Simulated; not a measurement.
# Be$_{2}$Sb$_{3}$: course of a relaxation

Computed with DFT PBEsol, scalar-relativistic, plane waves, PAW. Run with 420 eV cutoff, 12×12×12 k-mesh, Gaussian smearing of 0.10 eV, no spin polarisation.

What was changed in Ba2Bi3: Ba → Be, Bi → Sb on all its sites, cell and atoms relaxed.

A cell with an odd number of electrons and no spin polarisation is a metal by construction and may be lower with spin.

Command:

```bash
dft run input.yaml --threads 1 --pin off --max-ram 2560MiB --backend cpu --events-out ev --progress --plain --runs-dir out
```

Input:

```yaml
crystal:
  lattice:
    - [-1.8185033339, 4.482294535, 3.041441351]
    - [1.8185033339, -4.482294535, 3.041441351]
    - [1.8185033339, 4.482294535, -3.041441351]
  atoms:
    - { symbol: Be, position: [0.6793957589, 0.1793957589, 0.5] }
    - { symbol: Be, position: [0.3206042411, 0.8206042411, 0.5] }
    - { symbol: Sb, position: [0.0, 0.0, 0.0] }
    - { symbol: Sb, position: [0.67720996, 0.5, 0.17720996] }
    - { symbol: Sb, position: [0.32279004, 0.5, 0.82279004] }
basis:
  ecutwfc: 420
kpoints:
  mp_grid: { grid: [12, 12, 12] }
hamiltonian:
  xc: pbesol
scf:
  occupations: { method: gaussian, width: 0.1 }
output:
  forces: true
  stress: true
  eigenvalues: true
relax:
  adjacent_minimum: "off"
  f_tol: 0.01
  max_steps: 60
  cell: { stress_tol: 0.1 }
```

F is the free energy. Steps run on the plane waves of an earlier cell, but the last one, and at times one on the way, on a freshly chosen basis, so a repeated geometry can differ a little in energy.

Steps:

```tsv
step	F − F(1) (eV)	largest force component (eV/Å)	V (Å³/atom)	P (GPa)
1	0.0000	0.046	19.833	-0.05
2	-0.0016	0.138	19.873	-0.17
3	-0.0061	0.005	19.972	-0.16
4	-0.0064	0.010	19.876	0.09
5	-0.0064	0.007	19.904	0.00
6	-0.0065	0.007	19.904	-0.01
```

Relaxed structure:

```xyz
5
Lattice="-1.8066 4.5562 3.0226 1.8066 -4.5562 3.0226 1.8066 4.5562 -3.0226" Properties=species:S:1:pos:R:3 pbc="T T T"
Be    0.0000    4.5562    1.0876
Be    1.8066    0.0000    1.9350
Sb    0.0000    0.0000    0.0000
Sb    0.0000    1.6027    3.0226
Sb    1.8066    2.9534    0.0000
```

Symmetry: Immm, No. 71, orthorhombic system. Conventional cell: a = 3.613 Å, b = 6.045 Å, c = 9.112 Å, α = 90.00°, β = 90.00°, γ = 90.00°. Be (site symmetry m2m) has 1 Be at 2.18 Å as nearest neighbours. Around Sb (site symmetry mmm) lie 4 Be at 2.65 Å. Around Sb (site symmetry mm2) lie 4 Be at 2.65 Å.

The run converged. Time: 67 s on 1 thread of AMD EPYC 9R45 96-Core Processor (Zen 5), on a shared host, peak memory 0.92 GiB.